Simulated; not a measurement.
NaBI₄ and its competing phases

Computed with DFT PBE, scalar-relativistic, plane waves, PAW. All cells share a 420 eV cutoff and Γ-centred k meshes spaced at most about 0.3 Å⁻¹ (about 0.25 or finer for metals, 2π included). No spin polarisation.

The zero of energy is the elements' standard structures at the same level; no fitted shifts are applied.

These are static total energies at zero pressure. No dispersion correction is applied, so the spacing and binding between layers, chains or molecules are poorly described (BI3 P6_3/m). Spin–orbit coupling, which can matter for I, is left out. The reference form of I is held partly by dispersion forces, which this level lacks.

The competitors are the elements and 5 reference phases of this chemical system (from databases or known types: BI3, Na2B29, Na3B20, NaB15, NaI), relaxed at the same level; other known phases may be missing.

The candidate was reached from: CePrO4 type (P4/mmm).

```cif
data_structure
_symmetry_space_group_name_H-M 'P 1'
_symmetry_Int_Tables_number 1
_cell_length_a 5.0019
_cell_length_b 5.0019
_cell_length_c 8.4003
_cell_angle_alpha 90.000
_cell_angle_beta 90.000
_cell_angle_gamma 90.000
_cell_volume 210.17
loop_
_atom_site_label
_atom_site_type_symbol
_atom_site_fract_x
_atom_site_fract_y
_atom_site_fract_z
_atom_site_occupancy
Na1 Na 0.50000 0.50000 0.50000 1
B1 B 0.00000 0.00000 0.00000 1
I1 I 0.50000 0.00000 0.76843 1
I2 I 0.00000 0.50000 0.23157 1
I3 I 0.50000 0.00000 0.23157 1
I4 I 0.00000 0.50000 0.76843 1
```

Task: Is it stable, and against what?

Result: Not stable. Its formation energy is 0.391 eV/atom. The lowest competing mixture at this composition is this:

| phase | space group | source | share of atoms | ΔE_f (eV/atom) |
| --- | --- | --- | --- | --- |
| BI3 | P6_3/m (No. 176) | COD | 0.6667 | -0.064 |
| NaI | Fm-3m (No. 225) | COD | 0.3333 | -1.280 |

The mixture lies at -0.469 eV/atom, and the candidate lies 0.86 eV/atom above it. The candidate matches no cell in the subsets of the Crystallography Open Database and the Materials Project at hand. A phase this far over the hull is unlikely to be made.
